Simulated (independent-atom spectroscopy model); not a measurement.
Calculated: specular X-ray reflectivity by Parratt recursion with Névot-Croce roughness and Henke factors; no beam divergence or background; θ is the grazing angle of incidence, not 2θ. Photon energy 17479.3 eV (λ = 0.7093 Å).

**Question.** A film of Pd lies on SiC (density 3.21 g/cm³, roughness 0.96 nm). What thickness, density and surface roughness give this curve?

| θ (°) | log₁₀ R |
| --- | --- |
| 0.07 | -0.01 |
| 0.09 | -0.01 |
| 0.11 | -0.01 |
| 0.13 | -0.02 |
| 0.15 | -0.02 |
| 0.17 | -0.03 |
| 0.19 | -0.04 |
| 0.21 | -0.13 |
| 0.23 | -1.01 |
| 0.25 | -0.76 |
| 0.27 | -1.89 |
| 0.29 | -1.20 |
| 0.31 | -1.46 |
| 0.33 | -2.29 |
| 0.35 | -1.73 |
| 0.37 | -1.79 |
| 0.39 | -2.40 |
| 0.41 | -2.34 |
| 0.43 | -2.11 |
| 0.45 | -2.35 |
| 0.47 | -2.80 |
| 0.49 | -2.57 |
| 0.51 | -2.49 |
| 0.53 | -2.75 |
| 0.55 | -3.01 |
| 0.57 | -2.85 |
| 0.59 | -2.83 |
| 0.61 | -3.04 |
| 0.63 | -3.20 |
| 0.65 | -3.11 |
| 0.67 | -3.11 |
| 0.69 | -3.27 |
| 0.71 | -3.38 |
| 0.73 | -3.34 |
| 0.75 | -3.35 |
| 0.77 | -3.46 |
| 0.79 | -3.55 |
| 0.81 | -3.54 |
| 0.83 | -3.56 |
| 0.85 | -3.64 |

**Answer.** The curve was made with thickness 24.1 nm, density 11.69 g/cm³ and roughness 0.11 nm. In a fit the fringe spacing fixes the thickness, the fringe contrast, and the critical angle where the film's is the higher one, the density, and the decay at high angle the roughness. Three successive clear minima on this grid, from 0.55° to 0.71°, give λ/(2Δsin θ) ≈ 25 nm without a refraction correction.
